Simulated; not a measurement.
Task: Bulk modulus by a P(V) fit from LDA minus that from PBE (% of the latter), each on its own relaxed cell (plane waves, PAW; no spin–orbit coupling, no Hubbard U), over 15 phases of the class «nitrides»: what sign and size do you expect?

Result: Mean 14 %, median 13 %, mean absolute 14 %; eight in ten lie between 9 and 20 %, and 100 % are above zero.

Some cases that may be named, with their rank among the 15 from the lowest: BN, wurtzite 8 % (rank 1); BN, zinc blende 8 % (rank 2); AlN, rock salt 10 % (rank 4); GaN, wurtzite 18 % (rank 11); GaN, zinc blende 18 % (rank 12).

The phases are those computed here (of each formula those with measured values and the lowest at some level), not a balanced benchmark, and neither functional is the truth. Pairs that end in unlike spin orders or unlike minima (c/a over 6 % apart, 30 % for weakly bound crystals), magnets with 4f shells, solids of gases and phases set aside for tests are left out.

Not the usual ambient phase: AlN, rock salt; BN, wurtzite and zinc blende (usually layered hexagonal); GaN, zinc blende. All cells were relaxed under the symmetry of their starts (and spin orders); stability against distortions was not tested throughout. Spin–orbit coupling is left out wherever it is not named.

Potentials: the later of the program's two PAW sets.

The program is a plane-wave DFT code.
